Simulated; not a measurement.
hypothetical Ni (simple cubic)

```xyz
1
Lattice="2.2891 0.0000 0.0000 0.0000 2.2891 0.0000 0.0000 0.0000 2.2891" Properties=species:S:1:pos:R:3 pbc="T T T"
Ni     0.0000     0.0000     0.0000
```

This relaxed cell (volume V₀) is scaled evenly in all directions, its shape held. Symmetry pins the atoms to their sites.

Computed with PBEsol (plane waves to 420 eV, PAW, scalar-relativistic). k mesh 20×20×20 (Γ-centred), Fermi-Dirac smearing 0.05 eV. Energies are smeared free energies. Compression counts positive. Ni was placed on the given prototype; in this space group it isn't among the measured cells at hand, so it is a hypothetical phase, unless it forms under other conditions; the measured ambient cells at hand have space group No. 225. Ni was relaxed with its symmetry unable to fall. Relaxed Ni ends ferromagnetic. The magnetic order is the one the run started from; other orders were not tried. ΔE is measured from the relaxed starting cell. The last digit holds for this mesh only.

```json
[
 {"V (Å³/atom)": "11.275", "ΔE (meV/atom)": "25.0"},
 {"V (Å³/atom)": "11.395", "ΔE (meV/atom)": "17.0"},
 {"V (Å³/atom)": "11.515", "ΔE (meV/atom)": "10.6"},
 {"V (Å³/atom)": "11.635", "ΔE (meV/atom)": "5.9"},
 {"V (Å³/atom)": "11.755", "ΔE (meV/atom)": "2.5"},
 {"V (Å³/atom)": "11.875", "ΔE (meV/atom)": "0.6"},
 {"V (Å³/atom)": "11.995", "ΔE (meV/atom)": "0.0"},
 {"V (Å³/atom)": "12.115", "ΔE (meV/atom)": "0.6"},
 {"V (Å³/atom)": "12.235", "ΔE (meV/atom)": "withheld"},
 {"V (Å³/atom)": "12.355", "ΔE (meV/atom)": "5.2"},
 {"V (Å³/atom)": "12.475", "ΔE (meV/atom)": "9.1"},
 {"V (Å³/atom)": "12.595", "ΔE (meV/atom)": "13.9"},
 {"V (Å³/atom)": "12.715", "ΔE (meV/atom)": "19.6"}
]
```

Task: Fit a third-order Birch-Murnaghan form (E₀, V₀, B₀, B₀′ free) to the given rows and predict ΔE at V = 12.235.

Result: Least squares on the 12 given rows: ΔE = E₀ + (9V₀B₀/16)·y²·[2 + (B₀′ − 4)y], y = (V₀/V)^(2/3) − 1, with V₀ = 11.994 Å³/atom, B₀ = 163.6 GPa (160.2 GPa = 1 eV/Å³; the term in eV is multiplied by 1000), B₀′ = 5.19, E₀ = 0.00 meV/atom; root-mean-square residual 0.02 meV/atom. At 12.235 the fit gives 2.4 meV/atom; the calculation gives 2.4 meV/atom, the same to the digits shown. For the pressure the fit gives -3.1 GPa against the computed -3.1 GPa.

(Under strain, the slope of the energy per volume gives the stress and its curvature an elastic modulus.)
